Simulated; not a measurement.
GaN:
```yaml
crystal:
  lattice:
    - [0.00000, 2.10973, 2.10973]
    - [2.10973, 0.00000, 2.10973]
    - [2.10973, 2.10973, 0.00000]
  atoms:
    - { symbol: Ga, position: [0.00000, 0.00000, 0.00000] }
    - { symbol: N, position: [0.50000, 0.50000, 0.50000] }
```

Relaxed with PBEsol.

**Question.** Which orbitals make up the states near the band edges in DFT-PBEsol with PAW potentials?

**Answer.** Top 1 eV of the valence band: N 2p 91 %. Bottom 1 eV of the conduction band: Ga 4s 78 %, N 2s 9 %, N 2p 7 %. Projections are on Löwdin-orthogonalised atomic valence shells; empty p or d shells of many metals are not among them.

**Question.** Tabulate the density of states.

**Answer.** States/eV per cell of 2 atoms, in 0.25 eV bins, energy from the valence-band maximum.

```csv
E (eV),total,N 2p,Ga 4s,Ga 4p
-7.85,0.28,0.14,0.10,0.01
-7.60,0.35,0.18,0.12,0.02
-7.35,0.43,0.22,0.14,0.03
-7.10,0.57,0.29,0.16,0.07
-6.85,0.79,0.41,0.18,0.13
-6.60,1.26,0.66,0.24,0.23
-6.35,1.10,0.57,0.20,0.19
-6.10,0.60,0.31,0.11,0.08
-5.85,0.39,0.20,0.07,0.04
-5.60,0.39,0.20,0.07,0.04
-5.35,0.46,0.25,0.07,0.07
-5.10,0.52,0.30,0.07,0.09
-4.85,0.53,0.31,0.06,0.10
-4.60,0.55,0.33,0.06,0.10
-4.35,0.60,0.36,0.07,0.11
-4.10,0.61,0.38,0.07,0.11
-3.85,0.66,0.42,0.06,0.12
-3.60,0.70,0.46,0.06,0.13
-3.35,0.78,0.53,0.06,0.15
-3.10,0.93,0.66,0.05,0.18
-2.85,0.93,0.67,0.05,0.17
-2.60,0.96,0.70,0.04,0.17
-2.35,0.93,0.69,0.03,0.15
-2.10,0.95,0.73,0.03,0.15
-1.85,0.94,0.74,0.02,0.13
-1.60,0.96,0.78,0.02,0.12
-1.35,0.96,0.80,0.01,0.11
-1.10,1.00,0.85,0.01,0.09
-0.85,1.02,0.89,0.01,0.08
-0.60,1.06,0.95,0.00,0.06
-0.35,1.15,1.07,0.00,0.03
-0.10,0.42,0.39,0.00,0.00
0.15,0.00,0.00,0.00,0.00
0.40,0.00,0.00,0.00,0.00
0.65,0.01,0.00,0.00,0.00
0.90,0.03,0.00,0.02,0.00
1.15,0.04,0.00,0.03,0.00
1.40,0.06,0.01,0.04,0.00
1.65,0.07,0.01,0.05,0.01
1.90,0.09,0.01,0.06,0.01
2.15,0.11,0.01,0.07,0.01
2.40,0.13,0.02,0.08,0.01
2.65,0.15,0.02,0.10,0.02
2.90,0.18,0.03,0.11,0.02
3.15,0.21,0.04,0.12,0.03
3.40,0.24,0.04,0.13,0.03
3.65,0.27,0.05,0.14,0.04
3.90,0.31,0.06,0.16,0.05
4.15,0.36,0.08,0.17,0.06
4.40,0.42,0.10,0.20,0.07
4.65,0.51,0.12,0.22,0.09
4.90,0.75,0.18,0.28,0.16
5.15,1.03,0.25,0.35,0.23
5.40,0.96,0.21,0.28,0.27
```

Space group Fm-3m (rock salt). This is a known high-pressure phase of the composition, computed here at zero pressure and temperature. Symmetry was held in the PBEsol relaxation; whether a distortion lowers the energy is not shown. Scalar-relativistic: spin–orbit coupling is off unless named, which matters more the heavier the elements.

Potentials: the later of the program's two PAW sets.
